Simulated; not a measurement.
Question: Each is relaxed and computed with HSE06 in a plane-wave PAW code. Which is the only one with a gap?
A. HfSi, rock salt
B. TiGe, rock salt
C. ZrSi, rock salt
D. KBr, rock salt

Answer: D, KBr, rock salt. KBr: gap 5.52 eV (direct); TiGe: metal; ZrSi: metal; HfSi: metal. Constructed cells (a structure type filled with these elements, in neither database checked): TiGe, rock salt; ZrSi, rock salt; HfSi, rock salt. All cells were relaxed under the symmetry of their starts (and spin orders); stability against distortions was not tested throughout. Rows with no word on spin ran without spin polarisation. Spin–orbit coupling is left out wherever it is not named.

Potentials: the later of the program's two PAW sets.
